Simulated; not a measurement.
Te2Ru:
```cif
data_Ru2Te4
_chemical_formula_sum 'Ru2 Te4'
_space_group_name_H-M_alt 'Pnnm'
_space_group_IT_number 58
_space_group_name_Hall '-P 2 2n'
_cell_length_a 5.34732
_cell_length_b 6.46695
_cell_length_c 4.06768
_cell_angle_alpha 90.000
_cell_angle_beta 90.000
_cell_angle_gamma 90.000
loop_
_space_group_symop_operation_xyz
  'x, y, z'
  '-x, -y, -z'
  '-x, -y, z'
  'x, y, -z'
  'x+1/2, -y+1/2, -z+1/2'
  '-x+1/2, y+1/2, z+1/2'
  '-x+1/2, y+1/2, -z+1/2'
  'x+1/2, -y+1/2, z+1/2'
loop_
_atom_site_label
_atom_site_type_symbol
_atom_site_symmetry_multiplicity
_atom_site_Wyckoff_symbol
_atom_site_fract_x
_atom_site_fract_y
_atom_site_fract_z
_atom_site_occupancy
Ru1 Ru 2 a 0.00000 0.00000 0.00000 1
Te1 Te 4 g 0.22156 0.36645 0.00000 1
```

Relaxed with PBE.

Q: Which orbitals make up the states near the band edges in plane-wave PAW PBE?

A: Top 1 eV of the valence band: Ru 4d 62 %, Te 5p 34 %. Bottom 1 eV of the conduction band: Te 5p 44 %, Ru 4d 43 %, Te 5s 9 %. Projections are on Löwdin-orthogonalised atomic valence shells; empty p or d shells of many metals are not among them.

Q: Tabulate the density of states.

A: States/eV per cell of 6 atoms, in 0.25 eV bins, energy from the valence-band maximum.

| E (eV) | total | Te 5p | Ru 4d | Te 5s |
|---|---|---|---|---|
| -7.86 | 0.00 | 0.00 | 0.00 | 0.00 |
| -7.61 | 0.00 | 0.00 | 0.00 | 0.00 |
| -7.36 | 0.00 | 0.00 | 0.00 | 0.00 |
| -7.11 | 0.00 | 0.00 | 0.00 | 0.00 |
| -6.86 | 0.00 | 0.00 | 0.00 | 0.00 |
| -6.61 | 0.00 | 0.00 | 0.00 | 0.00 |
| -6.36 | 0.03 | 0.02 | 0.00 | 0.00 |
| -6.11 | 0.74 | 0.58 | 0.09 | 0.01 |
| -5.86 | 4.68 | 3.62 | 0.64 | 0.08 |
| -5.61 | 7.22 | 5.33 | 1.27 | 0.16 |
| -5.36 | 3.73 | 2.76 | 0.64 | 0.08 |
| -5.11 | 3.01 | 2.11 | 0.63 | 0.10 |
| -4.86 | 3.88 | 2.65 | 0.93 | 0.12 |
| -4.61 | 3.87 | 2.50 | 1.12 | 0.11 |
| -4.36 | 4.38 | 2.66 | 1.51 | 0.08 |
| -4.11 | 5.82 | 3.29 | 2.30 | 0.07 |
| -3.86 | 6.38 | 3.51 | 2.59 | 0.12 |
| -3.61 | 6.20 | 3.59 | 2.25 | 0.15 |
| -3.36 | 5.29 | 3.40 | 1.56 | 0.15 |
| -3.11 | 4.80 | 2.97 | 1.54 | 0.12 |
| -2.86 | 4.79 | 2.85 | 1.64 | 0.12 |
| -2.61 | 5.38 | 3.16 | 1.91 | 0.13 |
| -2.36 | 5.32 | 2.67 | 2.39 | 0.09 |
| -2.11 | 5.38 | 2.15 | 2.99 | 0.07 |
| -1.86 | 7.90 | 2.42 | 5.16 | 0.08 |
| -1.61 | 7.46 | 1.57 | 5.59 | 0.06 |
| -1.36 | 9.07 | 1.65 | 7.04 | 0.07 |
| -1.11 | 10.57 | 2.03 | 8.09 | 0.10 |
| -0.86 | 5.86 | 1.60 | 3.97 | 0.06 |
| -0.61 | 3.60 | 1.16 | 2.27 | 0.03 |
| -0.36 | 2.43 | 1.15 | 1.16 | 0.03 |
| -0.11 | 0.22 | 0.14 | 0.07 | 0.00 |
| 0.14 | 0.00 | 0.00 | 0.00 | 0.00 |
| 0.39 | 0.54 | 0.09 | 0.35 | 0.09 |
| 0.64 | 2.42 | 0.78 | 1.26 | 0.30 |
| 0.89 | 5.52 | 2.46 | 2.32 | 0.50 |
| 1.14 | 5.73 | 2.86 | 2.22 | 0.41 |
| 1.39 | 3.85 | 2.12 | 1.37 | 0.20 |
| 1.64 | 4.53 | 2.53 | 1.59 | 0.21 |
| 1.89 | 5.25 | 3.03 | 1.76 | 0.18 |
| 2.14 | 3.56 | 2.11 | 1.14 | 0.09 |
| 2.39 | 3.22 | 1.93 | 0.98 | 0.07 |
| 2.64 | 4.88 | 2.95 | 1.48 | 0.08 |
| 2.89 | 4.19 | 2.53 | 1.28 | 0.04 |
| 3.14 | 2.58 | 1.52 | 0.80 | 0.02 |
| 3.39 | 1.31 | 0.77 | 0.41 | 0.01 |
| 3.64 | 0.40 | 0.24 | 0.13 | 0.00 |
| 3.89 | 0.01 | 0.00 | 0.00 | 0.00 |
| 4.14 | 0.20 | 0.01 | 0.00 | 0.01 |
| 4.39 | 0.80 | 0.07 | 0.02 | 0.02 |
| 4.64 | 1.66 | 0.17 | 0.04 | 0.04 |
| 4.89 | 2.51 | 0.29 | 0.07 | 0.05 |
| 5.14 | 3.03 | 0.35 | 0.07 | 0.06 |

The workflow started from an entry of the Crystallography Open Database (COD), which files this formula under 2 space groups. Its standing as an ambient phase is unchecked. Symmetry was held in the PBE relaxation; whether a distortion lowers the energy is not shown. No spin polarisation was allowed. Scalar-relativistic: spin–orbit coupling is off unless named, which matters more the heavier the elements.

Potentials: the later of the program's two PAW sets.
